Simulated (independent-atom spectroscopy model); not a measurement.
## Sn₂ClF₃: calculated X-ray and electron spectroscopy data

Density 4.623 g/cm³ (from a DFT-relaxed cell); formula mass 330 g/mol; mass fractions Sn 72.0 %, Cl 10.8 %, F 17.3 %.

**X-ray fluorescence.** Simulated primary fluorescence of a thick homogeneous sample (Sherman equation, xraylib cascade cross sections); no secondary enhancement or detector response. Only a fixed set of main lines is modelled (Kα, Kβ; from Sc Lℓ, Lη, Lα, Lβ1-4,6,15, Lγ1-3; from Gd Mα and Mβ, which are rough), and Siegbahn partners within 80 eV are merged at their weighted mean. Lines under 1 keV or 0.3 % are left out.

Conditions: 30 keV photons, incidence 45°, take-off 45° from the surface.

```
energy (keV)  assignment  relative intensity  depth (μm)
       3.443    Sn Lα1,2                0.70         3.1
       3.663      Sn Lβ1                0.42         3.6
      25.044      Sn Kα2                53.2          39
      25.271      Sn Kα1               100.0          39
      28.471    Sn Kβ1,3                30.0          42
      29.111      Sn Kβ2                 5.7          42
```

The depth is the 1/e sampling depth of each line in this geometry.

**Photon attenuation.** Calculated by the mixture rule from the Elam, Ravel and Sieber tables (narrow beam).

```
hν (keV)  μ/ρ (cm²/g)  half-value layer (mm)  photo (%)  coherent (%)  incoherent (%)
      10        107.2                 0.0140       98.0           1.9             0.1
   17.48        23.70                 0.0633       94.9           4.7             0.4
    26.9        7.399                  0.203       90.2           8.3             1.5
    71.7        2.989                  0.502       91.5           4.4             4.1
     150       0.4768                   3.14       69.2           7.6            23.2
     289       0.1537                   9.75       33.1           6.9            60.0
     300       0.1468                   10.2       31.3           6.7            62.0
     356       0.1216                   12.3       23.6           5.8            70.5
     511      0.08942                   16.8       12.5           3.9            83.5
   661.7      0.07508                   20.0        8.0           2.8            89.2
```

**Photoelectron survey.** Peak areas are calculated for a homogeneous solid (computed cross sections, dipole angular factors, TPP-2M paths, tabulated binding energies of the elements, no chemical shifts). The TPP-2M gap parameter is set to 0, which shortens the paths if the solid is an insulator. At this photon energy non-dipole terms are ignored and TPP-2M is extrapolated. Listed are full shells bound by more than 14 eV, with kinetic energy above 150 eV and area above 1 % of the strongest (a doublet is listed only if both partners pass the cuts on binding and kinetic energy, and then whole if its stronger partner passes 1 %); Auger lines and the 2s levels of N, O and F are left out, and shallow levels are bands in real solids.

Conditions: photon energy 9251.7 eV, 90° between source and analyser.

| binding energy (eV) | assignment | relative intensity |
| --- | --- | --- |
| 83.6 | Sn 4p | 6.9 |
| 137.1 | Sn 4s | 4.6 |
| 270.0 | Cl 2s | 1.9 |
| 484.9 | Sn 3d5/2 | 4.7 |
| 493.2 | Sn 3d3/2 | 3.4 |
| 685.4 | F 1s | 6.1 |
| 714.6 | Sn 3p3/2 | 23.2 |
| 756.5 | Sn 3p1/2 | 13.3 |
| 884.7 | Sn 3s | 21.0 |
| 2822.0 | Cl 1s | 20.6 |
| 3929.0 | Sn 2p3/2 | 100.0 |
| 4156.0 | Sn 2p1/2 | 55.9 |
| 4465.0 | Sn 2s | 65.4 |

**Electron-excited X-ray lines.** Calculated thin-foil intensities (RBEB ionisation, xraylib yields and rates) for an ideal detector. Only a fixed set of main lines is modelled (Kα, Kβ; from Sc Lℓ, Lη, Lα, Lβ1-4,6,15, Lγ1-3; from Gd Mα and Mβ, which are rough), and Siegbahn partners within 80 eV are merged at their weighted mean. Lines under 0.5 % are left out.

Conditions: 100 keV beam, spectrum up to 40 keV.

| energy (keV) | assignment | relative intensity |
| --- | --- | --- |
| 0.677 | F Kα1,2 | 96.0 |
| 2.622 | Cl Kα1,2 | 50.2 |
| 2.816 | Cl Kβ1,3 | 4.1 |
| 3.045 | Sn Lℓ | 3.7 |
| 3.272 | Sn Lη | 1.2 |
| 3.443 | Sn Lα1,2 | 100.0 |
| 3.663 | Sn Lβ1 | 42.2 |
| 3.734 | Sn Lβ3,4 | 17.5 |
| 3.792 | Sn Lβ6 | 0.76 |
| 3.905 | Sn Lβ2,15 | 11.8 |
| 4.132 | Sn Lγ1 | 5.1 |
| 4.376 | Sn Lγ2,3 | 3.5 |
| 25.044 | Sn Kα2 | 7.2 |
| 25.271 | Sn Kα1 | 13.4 |
| 28.471 | Sn Kβ1,3 | 3.8 |
| 29.111 | Sn Kβ2 | 0.71 |
